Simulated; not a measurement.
**VO₂ in Pa-3**

```cif
data_O8V4
_chemical_formula_sum 'V4 O8'
_space_group_name_H-M_alt 'Pa-3'
_space_group_IT_number 205
_space_group_name_Hall '-P 2ac 2ab 3'
_cell_length_a 4.79503
_cell_length_b 4.79503
_cell_length_c 4.79503
_cell_angle_alpha 90.000
_cell_angle_beta 90.000
_cell_angle_gamma 90.000
loop_
_atom_site_label
_atom_site_type_symbol
_atom_site_symmetry_multiplicity
_atom_site_Wyckoff_symbol
_atom_site_fract_x
_atom_site_fract_y
_atom_site_fract_z
_atom_site_occupancy
V1 V 4 a 0.00000 0.00000 0.00000 1
O1 O 8 c 0.34492 0.34492 0.34492 1
```

What layers does a cut along (110) meet, and what is the surface unit cell?

Surface mesh 4.795 Å × 6.781 Å, angle 90.0°, area 32.52 Å². The stacking repeats (up to a lateral shift) every 3.391 Å. Layers (atoms within 0.1 Å grouped), per mesh:

| layer | height (Å) | atoms | gap to next (Å) |
|---|---|---|---|
| 1 | 0.00 | O | 0.41 |
| 2 | 0.41 | O | 0.64 |
| 3 | 1.05 | O2 V2 | 0.64 |
| 4 | 1.70 | O | 0.41 |
| 5 | 2.10 | O | 0.64 |
| 6 | 2.75 | O2 V2 | 0.64 |

Cell and atoms are relaxed ones (PBE, magnetic, in a state not proven the lowest, no dispersion term). This is a model phase: the elements were set into a structure type, and it need not exist. Analysis: spglib and pymatgen, 0.01 Å.
